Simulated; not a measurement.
# Data sheet: WO (DFT)

WO in space group Pm-3m (No. 221; W on 3c, O on 3d), a = b = c = 4.1003 Å, α = β = γ = 90.00°.

Space group Pm-3m (No. 221); conventional cell a = 4.1003 Å, b = 4.1003 Å, c = 4.1003 Å, α = 90.00°, β = 90.00°, γ = 90.00°.

Method: plane-wave PAW PBEsol. The cell and atoms are relaxed at this level. Other levels are named where they apply.

### Cell and energy

* **Volume per atom**: 11.49 Å³
* **Density**: 14.44 g/cm³
* **Formation energy from the elements (no fitted shifts)**: -1.09 eV/atom

### Electronic structure

* **Electronic character**: metallic (no gap)
* **Density of states at the Fermi level**: 1.0 states/eV per atom (mean over ±0.08 eV)
* **Gap with spin–orbit coupling**: none (metallic)

### Magnetism

* **Magnetic order**: non-magnetic (starting moments vanished)

### Mechanics

- Bulk modulus (Birch–Murnaghan fit) = 328 GPa
- Pressure derivative B′ = 4.5
- Elastic constants (relaxed ions, GPa) = C11 = 607, C12 = 190, C44 = 87.7
- Mechanical stability = stable (all eigenvalues of C positive)
- Hill bulk and shear moduli = 329 and 125 GPa
- Young's modulus = 333 GPa
- Poisson's ratio = 0.33
- Debye temperature from the elastic constants = 436 K

### Phonons

* **Highest zone-centre frequency**: 478 cm⁻¹
* **Zone-centre stability**: no imaginary mode at Γ

The start of the workflow was typed in or built on a structure type; neither database checked (COD, Materials Project) lists it. Whether it is the stable phase at ambient conditions was not checked. The cell was relaxed with PBEsol under the symmetry of its start. The workflow began spin-polarised and lost its moments. No Hubbard U is applied. As this level gives no gap, shear constants depend on the k-mesh and smearing (Fermi–Dirac, 0.1 eV here). As this level gives no gap, phonon frequencies hold no LO–TO term and depend on the k-mesh and smearing (Fermi–Dirac, 0.1 eV here). The references are the lowest solids computed at this level, not always the standard phases (solids in place of the gases). Spin–orbit coupling is left out wherever it is not named.

Potentials: the earlier of the program's two PAW sets. The files were generated under PBE; for other functionals the program regenerates the frozen cores, and for LDA and PBEsol the local potential too.
